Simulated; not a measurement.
Input:

SiSe₂ (SiS2 type, space group Ibam)

```xyz
6
Lattice="-3.3074 5.6346 2.9663 3.3074 -5.6346 2.9663 3.3074 5.6346 -2.9663" Properties=species:S:1:pos:R:3 pbc="T T T"
Se     2.0562     4.3967     0.0000
Se    -2.0562     4.3967     2.9663
Se     5.3636     1.2379     0.0000
Se     1.2513     1.2379     2.9663
Si     0.0000     0.0000     1.4831
Si     0.0000     0.0000     4.4494
```

In this cell atom 4 (Se, nearest neighbour Si at 2.302 Å; its periodic images, 5.9 Å or more away, move with it) is moved by s along Cartesian [111], unit vector (0.577, 0.577, 0.577); all other atoms and the cell stay fixed.

Level of theory: PBE (plane waves to 420 eV, PAW, scalar-relativistic). k mesh 6×6×6 (Γ-centred), Fermi-Dirac smearing 0.05 eV. The energy includes the smearing's −TS. SiSe2 was relaxed with its symmetry unable to fall. SiSe2 is known in this structure of chains of edge-sharing tetrahedra; PBE without a dispersion correction leaves the chains too far apart, so the relaxed cell is larger than the measured one. The zero of ΔE is the undisplaced structure.

The scan covers s from -0.460 to 0.460 Å in 11 points.

Q: Is the energy the same for displacements of ±0.460 Å, and if not, which side lies higher?

A: Not even: the negative side lies higher at ±0.460 Å. With its periodic images moving along, the atom's site symmetry in this cell is m.

Q: What is the energy change at s = 0.460 Å?

A: 850 meV/cell.

Q: What force acts on the atom along the line at s = -0.460 Å?

A: 14.5 eV/Å.

Q: What is the force constant k = d²E/ds² of this move at s = 0?

A: 12.8 eV/Å².

(A displaced cell: forces are minus the slopes of the energy, force constants its curvatures, and phonons follow from these.)
